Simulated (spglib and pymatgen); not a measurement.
Ca$_{3}$BiN structure problem

```yaml
crystal:
  lattice:
    - [4.90035, 0.00000, 0.00000]
    - [0.00000, 4.90035, 0.00000]
    - [0.00000, 0.00000, 4.90035]
  atoms:
    - { symbol: Ca, position: [0.50000, 0.00000, 0.50000] }
    - { symbol: Ca, position: [0.00000, 0.50000, 0.50000] }
    - { symbol: Ca, position: [0.50000, 0.50000, 0.00000] }
    - { symbol: Bi, position: [0.00000, 0.00000, 0.00000] }
    - { symbol: N, position: [0.50000, 0.50000, 0.50000] }
```

Task: Give it as an XYZ file.

Result: 
```xyz
5
Lattice="4.9004 0.0000 0.0000 0.0000 4.9004 0.0000 0.0000 0.0000 4.9004" Properties=species:S:1:pos:R:3 pbc="T T T"
Ca     2.4502     0.0000     2.4502
Ca     0.0000     2.4502     2.4502
Ca     2.4502     2.4502     0.0000
Bi     0.0000     0.0000     0.0000
N      2.4502     2.4502     2.4502
```

Structure: Materials Project mp-31149, relaxed with DFT. (spglib and pymatgen; tolerance 0.01 Å.)
